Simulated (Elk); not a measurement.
Mg: near-edge spectrum at the Mg K edge

```
CELL_PARAMETERS angstrom
-1.83599 1.83599 1.67940
1.83599 -1.83599 1.67940
1.83599 1.83599 -1.67940
ATOMIC_POSITIONS crystal
Mg 0.00000 0.00000 0.00000
```

The cell is the one relaxed in the Materials Project (mp-1056351), not relaxed further here; entries there can be hypothetical.

The calculation used DFT, PBE, all-electron APW+lo, Dirac cores, scalar-relativistic bands (Elk 11.2.3 with local patches).

The runs use a Γ-centred 13×13×13 k mesh, Fermi–Dirac smearing of 0.272 eV, R·Kmax = 8 on the mean sphere radius, lmax = 10, no spin polarisation; Elk's stock basis has no local orbital for empty d or f shells, so empty levels can lie too high; no run of a second program bears this one out, and levels, gaps and moments can depend on Elk's basis and start.

The Mg 1s shell is put among the bands by a local orbital, and Im ε is summed over dipole transitions between independent particles: no core hole and no many-body shifts, Lorentzian width 0.27 eV, then smoothed by a Gaussian of σ = 0.45 eV. The mean is that of the xx, yy and zz components. Energies count from the threshold (the core level to the lowest empty state), 1256 eV on the Kohn–Sham scale; measured edges lie higher. Heights depend on the basis, and the smearing of the occupations adds weight just under the threshold. Peak positions grow less certain, by 1 to 2 eV, past some 12 eV over an onset, and fine ripples come from the finite k mesh.

Q: Where do the distinct peaks (prominence of 5 units or more within the range shown) of the orientation-averaged spectrum lie (height, with the largest as 100)?

A: 10.8 eV (98), 13.0 eV (100).

Q: Tabulate the spectrum, scaled to 100 at the maximum of the mean.

A: 
```json
{"E − threshold (eV)": "-1.5", "mean": "4", "E ∥ x": "4", "E ∥ y": "4", "E ∥ z": "4"}
{"E − threshold (eV)": "-0.8", "mean": "9", "E ∥ x": "9", "E ∥ y": "9", "E ∥ z": "9"}
{"E − threshold (eV)": "-0.2", "mean": "19", "E ∥ x": "19", "E ∥ y": "19", "E ∥ z": "19"}
{"E − threshold (eV)": "0.4", "mean": "34", "E ∥ x": "34", "E ∥ y": "34", "E ∥ z": "34"}
{"E − threshold (eV)": "1.1", "mean": "44", "E ∥ x": "45", "E ∥ y": "45", "E ∥ z": "43"}
{"E − threshold (eV)": "1.7", "mean": "49", "E ∥ x": "50", "E ∥ y": "50", "E ∥ z": "47"}
{"E − threshold (eV)": "2.3", "mean": "53", "E ∥ x": "55", "E ∥ y": "55", "E ∥ z": "50"}
{"E − threshold (eV)": "3.0", "mean": "58", "E ∥ x": "61", "E ∥ y": "61", "E ∥ z": "52"}
{"E − threshold (eV)": "3.6", "mean": "62", "E ∥ x": "66", "E ∥ y": "66", "E ∥ z": "56"}
{"E − threshold (eV)": "4.3", "mean": "66", "E ∥ x": "68", "E ∥ y": "68", "E ∥ z": "60"}
{"E − threshold (eV)": "4.9", "mean": "67", "E ∥ x": "68", "E ∥ y": "68", "E ∥ z": "65"}
{"E − threshold (eV)": "5.5", "mean": "68", "E ∥ x": "66", "E ∥ y": "66", "E ∥ z": "71"}
{"E − threshold (eV)": "6.2", "mean": "70", "E ∥ x": "68", "E ∥ y": "68", "E ∥ z": "75"}
{"E − threshold (eV)": "6.8", "mean": "72", "E ∥ x": "70", "E ∥ y": "70", "E ∥ z": "76"}
{"E − threshold (eV)": "7.4", "mean": "71", "E ∥ x": "70", "E ∥ y": "70", "E ∥ z": "74"}
{"E − threshold (eV)": "8.1", "mean": "75", "E ∥ x": "75", "E ∥ y": "75", "E ∥ z": "76"}
{"E − threshold (eV)": "8.7", "mean": "86", "E ∥ x": "88", "E ∥ y": "88", "E ∥ z": "82"}
{"E − threshold (eV)": "9.3", "mean": "90", "E ∥ x": "92", "E ∥ y": "92", "E ∥ z": "86"}
{"E − threshold (eV)": "10.0", "mean": "92", "E ∥ x": "93", "E ∥ y": "93", "E ∥ z": "90"}
{"E − threshold (eV)": "10.6", "mean": "98", "E ∥ x": "98", "E ∥ y": "98", "E ∥ z": "97"}
{"E − threshold (eV)": "11.2", "mean": "94", "E ∥ x": "93", "E ∥ y": "93", "E ∥ z": "97"}
{"E − threshold (eV)": "11.9", "mean": "90", "E ∥ x": "87", "E ∥ y": "87", "E ∥ z": "97"}
{"E − threshold (eV)": "12.5", "mean": "96", "E ∥ x": "94", "E ∥ y": "94", "E ∥ z": "101"}
{"E − threshold (eV)": "13.1", "mean": "100", "E ∥ x": "100", "E ∥ y": "100", "E ∥ z": "100"}
{"E − threshold (eV)": "13.8", "mean": "96", "E ∥ x": "96", "E ∥ y": "96", "E ∥ z": "95"}
{"E − threshold (eV)": "14.4", "mean": "94", "E ∥ x": "94", "E ∥ y": "94", "E ∥ z": "95"}
{"E − threshold (eV)": "15.0", "mean": "97", "E ∥ x": "98", "E ∥ y": "98", "E ∥ z": "96"}
{"E − threshold (eV)": "15.7", "mean": "100", "E ∥ x": "102", "E ∥ y": "102", "E ∥ z": "96"}
{"E − threshold (eV)": "16.3", "mean": "96", "E ∥ x": "94", "E ∥ y": "94", "E ∥ z": "100"}
{"E − threshold (eV)": "16.9", "mean": "98", "E ∥ x": "94", "E ∥ y": "94", "E ∥ z": "106"}
{"E − threshold (eV)": "17.6", "mean": "95", "E ∥ x": "92", "E ∥ y": "92", "E ∥ z": "101"}
```

Run time: the Elk run behind this took 30 s of wall time on one thread (processor not recorded).
